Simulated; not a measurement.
Q: Free-standing sheets of BaS, P-3m1 layer and BaTe, P-3m1 layer are relaxed with PBE (plane waves, PAW). Aligned at the vacuum level, what band offsets and what type of junction result?

A: BaS: VBM -4.13, CBM -1.39 eV; BaTe: VBM -4.64, CBM -1.86 eV. Valence offset 0.50 eV (BaS higher), conduction offset 0.48 eV (BaTe lower): type II (staggered).

Mismatch of the primitive lattice constants: 5.263 against 5.859 Å, 10.2 %.

Natural alignment of Kohn–Sham levels: no interface dipole, strain or quasiparticle shift.

All cells were relaxed under the symmetry of their starts (and spin orders); stability against distortions was not tested throughout. Spin–orbit coupling is left out wherever it is not named. Constructed layers (a layer type filled with these elements): BaS, P-3m1 layer; BaTe, P-3m1 layer.

Potentials: the later of the program's two PAW sets.

Edges and masses are those of Kohn–Sham bands, whose gap is no quasiparticle gap.
